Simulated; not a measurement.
LiCl (wurtzite, P6_3mc) under volume change, plane-wave PAW PBEsol, shape and atoms relaxed at each volume.

```json
[
 {"V (Å³/atom)": "18.341", "E − E(relaxed) (meV/atom)": "15.4", "P (GPa)": "2.95", "gap on the k-mesh (eV)": "6.16"},
 {"V (Å³/atom)": "18.946", "E − E(relaxed) (meV/atom)": "6.4", "P (GPa)": "1.81", "gap on the k-mesh (eV)": "6.05"},
 {"V (Å³/atom)": "19.551", "E − E(relaxed) (meV/atom)": "1.5", "P (GPa)": "0.83", "gap on the k-mesh (eV)": "5.94"},
 {"V (Å³/atom)": "20.155", "E − E(relaxed) (meV/atom)": "0.0", "P (GPa)": "0.00", "gap on the k-mesh (eV)": "5.84"},
 {"V (Å³/atom)": "20.760", "E − E(relaxed) (meV/atom)": "1.4", "P (GPa)": "-0.72", "gap on the k-mesh (eV)": "5.75"},
 {"V (Å³/atom)": "21.365", "E − E(relaxed) (meV/atom)": "5.3", "P (GPa)": "-1.32", "gap on the k-mesh (eV)": "5.66"},
 {"V (Å³/atom)": "21.969", "E − E(relaxed) (meV/atom)": "11.3", "P (GPa)": "-1.84", "gap on the k-mesh (eV)": "5.58"}
]
```

Problem. What does a third-order Birch–Murnaghan fit give for V₀, B₀ and B′?

Solution. V₀ = 20.15 Å³/atom, B₀ = 25.7 GPa, B′ = 4.3.

Problem. How does the gap respond to pressure near equilibrium?

Solution. dE_g/d ln V ≈ -3.2 eV, so dE_g/dP = −(dE_g/d ln V)/B₀ ≈ 130 meV/GPa (for the gap sampled on this mesh).

The workflow started from a Materials Project entry (that database holds measured and hypothetical structures alike); the Crystallography Open Database copy checked does not list it. It is not the phase usual at ambient conditions (space group No. 225). Symmetry was held in the PBEsol relaxation; its stability against distortions is not shown here.

Potentials: the later of the program's two PAW sets.
